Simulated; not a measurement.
CsZn4As3: reading a single point

```
CELL_PARAMETERS angstrom
2.13515 3.69836 -0.02398
-2.14622 3.70475 -0.00870
-0.03645 -2.51727 11.25230
ATOMIC_POSITIONS crystal
Cs 0.47167 0.47438 0.50577
Zn 0.09285 0.06865 0.27212
Zn 0.91398 0.92608 0.71585
Zn 0.26512 0.33163 0.89515
Zn 0.70688 0.69119 0.10067
As 0.23909 0.23604 0.68092
As 0.75885 0.77901 0.33694
As 0.99210 0.98115 0.98020
```

Level: PBE, spin-orbit coupling; 420 eV; 5×5×2 (shifted by 0, 0.5, 0.5 steps) mesh; fermi-dirac occupations (width 0.1465 eV); the program, fixed geometry.

The state carries no moments; the state need not be the lowest.

What is the formation energy?

-0.04 eV an atom against the elements' usual phases (free molecules for gases, crystals otherwise, with no correction for O₂ or N₂), too near zero to call. Relaxing would lower it.

How is the charge shared?

Bader charges in e: Cs +0.60, Zn +0.42 to +0.49, As -0.87 to -0.77. In the mean Cs gives up most and As takes most.

Which atom feels the largest force, and which way?

The largest is on As7: 2.75 eV/Å, components (0.48, -0.24, -2.69). It makes 80° with the line to a nearest neighbour, Zn2 at 2.49 Å.

Metal or insulator? Give the gap.

The gap on the k mesh is 0.62 eV; the mesh may miss the band edges, so the true gap of this level can be smaller.

Origin: a known structure type with other elements, at an estimated volume, so it need not be a known compound. Caveats: an odd or shifted mesh can miss the band edges, so this level's true gap may be smaller; atoms or cell far from equilibrium.

Timing: the run behind this (8 atoms in its input) took 49 s of wall time on 4 threads (processor not recorded). The program was a development build.
